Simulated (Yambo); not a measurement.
Material: Sr₂TiO₄ (space group I4/mmm, No. 139); a = b = c = 6.873 Å, α = β = 147.07°, γ = 47.26° (7 atoms in the cell). The geometry is that of Materials Project entry mp-5532, symmetrised and not relaxed again.

With LDA (Quantum ESPRESSO, PseudoDojo norm-conserving, 84 Ry, without SOC), the gap between the mesh's edge points (X → Γ) is 1.958 eV.

**Question.** By how much does one-shot G0W0 (Yambo; 4×4×4 Γ-centred k mesh, bands 2 to 113 and a 6 Ry block in the screening, 113 bands in G with the Bruneval-Gonze terminator, plasmon pole fitted at 27.2 eV) open this gap, and what gap results?

**Answer.** The correction is 1.994 eV, giving 3.952 eV, 2.0 times the LDA value.  Convergence of the G0W0 settings was not tested.
